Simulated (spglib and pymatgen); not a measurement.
Here is the system:

```xyz
5
Lattice="4.6212 0.0000 0.0000 0.0000 4.6212 0.0000 0.0000 0.0000 4.6212" Properties=species:S:1:pos:R:3 pbc="T T T"
Cs     0.0000     0.0000     0.0000
Ca     2.3106     2.3106     2.3106
H      2.3106     0.0000     2.3106
H      0.0000     2.3106     2.3106
H      2.3106     2.3106     0.0000
```

**Question.** Reduce this cell to its standard setting and name the space group.

**Answer.** Cubic, point group m-3m, Pearson symbol cP5, cubic perovskite structure; the primitive cell holds 5 atoms. Sites, in one of the equivalent choices of origin:

Space group Pm-3m (No. 221); a = b = c = 4.621 Å, α = β = γ = 90.00°

```csv
atom,site,symmetry,x,y,z
Cs,1a,m-3m,0.0000,0.0000,0.0000
Ca,1b,m-3m,0.5000,0.5000,0.5000
H,3c,4/mm.m,0.0000,0.5000,0.5000
```

Coordinates from mp-644203 of the Materials Project (computed, not measured). (spglib and pymatgen; tolerance 0.01 Å.)
